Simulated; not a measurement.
Relaxed-ion elastic tensor of SiO2 in space group P4_2/nmc (No. 137; Si on 2a, O on 4d) in GPa (Voigt order), PBEsol in a plane-wave PAW code; density 2.91 g/cm³, 11.42 Å³ per atom.

```
       1      2     3    4    5     6
-  -----  -----  ----  ---  ---  ----
1    378  -31.2  13.5  0.0  0.0   0.0
2  -31.2    378  13.5  0.0  0.0   0.0
3   13.5   13.5  10.9  0.0  0.0   0.0
4    0.0    0.0   0.0  8.8  0.0   0.0
5    0.0    0.0   0.0  0.0  8.8   0.0
6    0.0    0.0   0.0  0.0  0.0  44.3
```

### Question
Is the crystal mechanically stable?

### Answer
Yes: the smallest eigenvalue of C is 8.8 GPa.

### Question
Work out the Voigt and Reuss bounds. Is their mean of use?

### Answer
K_V = 84.3, K_R = 10.9; G_V = 63.8, G_R = 12.4 GPa. The bounds lie so far apart that a Hill average or a Debye temperature from it would say little.

The cell is a constructed one: a structure type filled with these elements; neither database checked (COD, Materials Project) lists it. It is not the phase usual at ambient conditions (space group No. 92, 152, 154). Symmetry was held in the PBEsol relaxation; phonons on a q-mesh show no instability.

Potentials: the earlier of the program's two PAW sets. The files were generated under PBE; for other functionals the program regenerates the frozen cores, and for LDA and PBEsol the local potential too.
